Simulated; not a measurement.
**Calculated electric field gradients for MoS2**

The cell is a computed structure from the Materials Project (it need not be an observed phase), its atoms then relaxed with PBE in this cell.

Space group P6_3/mmc (No. 194); a = 3.1854, c = 13.1784 Å, γ = 120.00°.

```csv
site,Wyckoff,site symmetry,x,y,z
Mo,2b,-6m2,0.0000,0.0000,0.2500
S,4f,3m.,0.3333,0.6667,0.3684
```

One atom of each set is listed.

The numbers come from a DFT calculation (r2SCAN, plane waves and PAW, scalar-relativistic, collinear spin, 500 eV cutoff, Γ-centred 11×11×3 k-points, Fermi–Dirac smearing 0.02 eV). Start moments as typed (μB): 2 on each Mo, none on the rest.

Conventions: |V_zz| ≥ |V_yy| ≥ |V_xx|, η = (V_xx − V_yy)/V_zz, C_Q = eQV_zz/h.

⁹⁵Mo: I = 5/2, Q = -22.00 mb; ³³S: I = 3/2, Q = -69.40 mb. Q values from Pyykkö, Mol. Phys. 116, 1328 (2018).

Task: What field gradients does the calculation give at each kind of site?

Result: 

```tsv
site	atoms	first shell	V_zz (10²¹ V/m²)	η	C_Q (MHz)
Mo	2	6 S at 2.41 Å	-7.73	0.00	4.11
S	4	3 Mo at 2.41 Å	-5.63	0.00	9.45
```

An axis of threefold or higher order runs through Mo and S, so V_zz lies along it and η is zero.

The program didn't check the stability of this electronic state in full, so a lower one may lie near. Without spin–orbit coupling (the program notes it for Mo) the gradients can shift by some per cent, and by up to a factor of two, as the program warns. The start moments die out, and the run ends without spin.

Hardware: 4 threads of Intel Xeon 6975P-C (Granite Rapids) (x86_64; 16 cores open to the job, memory cap 8.0 GiB, no GPU), a shared host with a load of 0.4 a core. Wall time 12 s, CPU time 41 s, peak memory 0.88 GiB.
